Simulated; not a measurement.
Input:

TiPbO3:
```yaml
crystal:
  lattice:
    - [3.93505, 0.00000, 0.00000]
    - [0.00000, 3.93505, 0.00000]
    - [0.00000, 0.00000, 3.93505]
  atoms:
    - { symbol: Pb, position: [0.00000, 0.00000, 0.00000] }
    - { symbol: Ti, position: [0.50000, 0.50000, 0.50000] }
    - { symbol: O, position: [0.00000, 0.50000, 0.50000] }
    - { symbol: O, position: [0.50000, 0.50000, 0.00000] }
    - { symbol: O, position: [0.50000, 0.00000, 0.50000] }
```

This is the r²SCAN-relaxed structure.

All from the unnamed program at the r²SCAN level (PAW), unless another level is named. Give the electron effective mass with spin–orbit coupling, band 2 of 2 at the edge.

0.48 along [100], 0.57 along [110], 0.68 along [111] (mₑ).

Next, the electron effective mass with spin–orbit coupling, band 1 of 2 at the edge?

1.5 along [100], 0.95 along [110], 0.75 along [111] (mₑ).

And the gap with spin–orbit coupling?

1.88 eV.

Predict the formation energy from the elements (no fitted shifts).

-2.49 eV/atom.

And the conduction-band minimum?

at Γ.

Space group Pm-3m (cubic perovskite). This is a known high-temperature phase of the composition, computed here at zero pressure and temperature. Symmetry was held in the r²SCAN relaxation. At this level the phase is dynamically unstable (imaginary phonons). The run is not spin-polarised. The references are the lowest solids computed at this level, not always the standard phases (solids in place of the gases). Scalar-relativistic: spin–orbit coupling is off unless named, which matters more the heavier the elements.

Potentials: the later of the program's two PAW sets.
